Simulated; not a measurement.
Settings compared: CeB₂Ru₃

Input:

```yaml
crystal:
  lattice:
    - [5.527, 0.0, 0.0]
    - [-2.7635, 4.78652, 0.0]
    - [0.0, 0.0, 2.991]
  atoms:
    - { symbol: Ru, position: [0.5, 0.0, 0.5] }
    - { symbol: Ru, position: [0.5, 0.5, 0.5] }
    - { symbol: Ru, position: [0.0, 0.5, 0.5] }
    - { symbol: B, position: [0.3333, 0.6667, 0.0] }
    - { symbol: B, position: [0.6666, 0.3333, 0.0] }
    - { symbol: Ce, position: [0.0, 0.0, 0.0] }
  symmetry: { tolerance: 0.0003 }
kpoints:
  mp_grid: { grid: [4, 4, 6], shift: [0, 0, 0] }
magnetization:
  spin_polarized: false
scf:
  occupations: { method: cold, width: 0.0674 }
hamiltonian:
  pseudopotentials: { kind: paw }
  xc: r2scan
basis:
  ecutwfc: 500
output:
  forces: true
  stress: true
  eigenvalues: true
  write_density: true
  write_potential: true
  elf: true
  volumetric_format: npy
```

Run with:

```bash
dft run input.yaml --threads 1 --pin off --max-ram 2560MiB --backend cpu --events-out ev --progress --plain --runs-dir out
```


Output of this run (shortened):

```
Warning: the atoms were moved onto the symmetric positions of the space group found under crystal.symmetry.tolerance 3.0e-4 (fractional; no operation is sought that the atoms, as they stand i […]
band count auto-derived: 43, from the close of a first SCF at 40 (N_el = 66.0; filled up to band 33; 40 by the electrons, moments and atoms)
Pseudopotentials: kind: paw
Pseudopotential: Ru, paw, valence charge 16, recommended cutoff 500 eV (meta_gga), Ru.paw
Pseudopotential: B, paw, valence charge 3, recommended cutoff 500 eV (meta_gga), B.paw
Pseudopotential: Ce, paw, valence charge 12, recommended cutoff 500 eV (meta_gga), Ce.paw
Functional definition: r2SCAN
  exchange = r2scan_x(k0 = k0, k1 = k1, a1 = a1)
  correlation = r2scan_c
Crystal: 6 atoms, lattice volume = 79.127 Å³
Basis set: ecut = 500 eV, 2021 PW (Γ), exchange–correlation on 180×180×96 points (64 copies of the dense FFT grid, shifted against one another)
[… 13 lines left out …]
Initial density: superposition of atomic densities (chi_scale 0.1, normalization cell, long waves kept (reshape's long-wave potential 0.00 eV rms))
Functional: x = r2scan, c = r2scan; τ floored in thin density (d = 2e-4 eV/Å³)
SCF iter   1: F=—  HF=-24586.795235 eV  Δρ=2.26e-1  dr2=4.60e1  dr2_τ=1.96e0  defer=1
SCF iter   2: F=—  HF=-24577.993714 eV  S|Δr|=    0.00e0  Δρ=8.92e-2  dr2=5.65e0  dr2_τ=1.75e0  defer=31
SCF iter   3: F=—  HF=-24579.885519 eV  S|Δr|=    0.00e0  Δρ=3.11e-1  dr2=1.24e2  dr2_τ=1.31e0  defer=18  recentre
SCF iter   4: F=—  HF=-24578.254133 eV  S|Δr|=    0.00e0  Δρ=6.52e-2  dr2=3.22e0  dr2_τ=5.74e-1  defer=17
SCF iter   5: F=—  HF=-24578.188734 eV  S|Δr|=    0.00e0  Δρ=2.11e-2  dr2=3.78e-1  dr2_τ=1.90e-3  defer=19
[… 5 lines left out …]
SCF iter  11: F=—  HF=-24578.181257 eV  S|Δr|=    0.00e0  Δρ=1.86e-4  dr2=2.45e-5  dr2_τ=1.91e-7  defer=18
SCF iter  12: F=—  HF=-24578.181249 eV  S|Δr|=    0.00e0  Δρ=3.87e-5  dr2=1.51e-6  dr2_τ=1.07e-7  defer=18
SCF iter  13: F=—  HF=-24578.181249 eV  S|Δr|=    0.00e0  Δρ=3.55e-5  dr2=1.88e-6  dr2_τ=1.83e-8  defer=18
SCF iter  14: F=—  HF=-24578.181249 eV  S|Δr|=    0.00e0  Δρ=1.12e-5  dr2=1.29e-7  dr2_τ=4.00e-9  defer=18
SCF iter  15: F=-24578.181249 eV  HF=-24578.181249 eV  S|Δr|=    0.00e0  Δρ=3.11e-6  dr2=9.27e-9  dr2_τ=1.03e-10
SCF 2 converged in 3 iterations: F = -24578.181249 eV  dr2 = 5.10e-10
SCF converged after 18 iterations (15 of them on 40 bands)
Stability not checked: this state was not tested for a lower state beside it, because cold or Methfessel-Paxton smearing, or corrected tetrahedra, fill the levels in a way that the test cannot read (fill_not_monotonic; […]
Free energy (F): -24578.181249 eV
Harris-Foulkes:  -24578.181249 eV  (|F-HF|=2.00e-10)
Internal energy: -24578.176840 eV  (E = F + TS)
E sigma→0 (E₀):  -24578.179779 eV
Entropy (-TS):   -0.004409 eV (-0.735 meV/atom)
Fermi energy:    19.041685 eV
--- Per-component energies (eV) ---
  E_band       = -274.140707
  E_kinetic    = 2020.599281
  E_local      = -5131.324954  (includes V_loc(G=0)·N_el)
  E_nonlocal   = 1000.812476
  E_hartree    = 1786.036247
  E_xc         = -839.911575
  E_vxc        = -1168.849453  (∫ρ·V_xc dr)
  E_paw        = -16090.773173  (= ΣΔE_a)
  E_vpaw       = -643.262777  (= ΣTr[D̂ρ^β])
  E_aug_tail   = 0.000269  (compensation charges beyond the density's cutoff)
  E_vtau       = 75.812088  (kinetic-family band-sum trace: ∫τ·v_τ [+ j·A + Jᵃ·Aᵃ] dr)
  E_ewald      = -7322.728037
  E_core_change = -0.887374  (= ΣΔE_core)
  E_smearing   = -0.004409  (= −TS)
  Σ components = -24578.181249   (vs F -24578.181249, Δ=0.00e0)
--- Forces (eV/Å), atoms counted from 1 ---
  atom   1  Ru     0.000000     0.000000     0.000000
  atom   2  Ru    -0.000000     0.000000     0.000000
  atom   3  Ru     0.000000    -0.000000     0.000000
  atom   4  B      0.000000     0.000000     0.000000
  atom   5  B      0.000000    -0.000000     0.000000
  atom   6  Ce     0.000000     0.000000     0.000000
  max |Σ_I F_I| component: 3.24e-17 eV/Å
--- Stress (GPa, compression-positive) ---
       -0.907992      -0.000000       0.000000
       -0.000000      -0.907992       0.000000
        0.000000       0.000000      -1.054984
  P = ⅓ Tr σ = -0.9570 GPa (-9.570 kbar)
```

The same input was run again with these changes:

1. `hamiltonian.dispersion` default → d4; `kpoints.mp_grid.shift` [0, 0, 0] → [0.5, 0.5, 0.5]
2. `accuracy` default → high; `hamiltonian.hubbard` default → { sites: [{ species: Ce, l: f, u_eff: 8.0 }], double_counting: fll }
3. `basis.xc_grid` default → 4
4. `total_charge` default → 10; `scf.max_iter` default → 100

```json
{"run": "base", "end": "converged", "SCF iterations": "18", "P (GPa)": "-0.96", "max force component (eV/Å)": "0.000", "moment (μB)": "–", "ΔE(σ→0) (meV/atom)": "0"}
{"run": "1", "end": "converged", "SCF iterations": "17", "P (GPa)": "-2.78", "max force component (eV/Å)": "0.021", "moment (μB)": "–", "ΔE(σ→0) (meV/atom)": "–"}
{"run": "2", "end": "converged", "SCF iterations": "20", "P (GPa)": "-0.17", "max force component (eV/Å)": "0.000", "moment (μB)": "–", "ΔE(σ→0) (meV/atom)": "–"}
{"run": "3", "end": "converged", "SCF iterations": "18", "P (GPa)": "-0.96", "max force component (eV/Å)": "0.000", "moment (μB)": "–", "ΔE(σ→0) (meV/atom)": "0.00"}
{"run": "4", "end": "converged", "SCF iterations": "16", "P (GPa)": "–", "max force component (eV/Å)": "0.000", "moment (μB)": "–", "ΔE(σ→0) (meV/atom)": "–"}
```

Energies are compared only where functional, datasets, charge and starting cell are the same.

Not properties of the system: run 4 (a charge that the system can't hold).

Caveats of the base run: f shells without a U or exact exchange are poorly placed; no spin polarisation, so a magnetic state may lie lower; no spin-orbit coupling, though heavy elements are present; the k mesh is coarse if the cell is a metal.

Run 1: the k mesh keeps only part of the crystal's symmetry.
Run 4: charged cell with a uniform background, whose pressure depends on convention.

The base run ran for 13 s on 1 thread of Intel(R) Xeon(R) 6975P-C (Granite Rapids), on a shared host, peak memory 0.72 GiB, from the program's own first density.
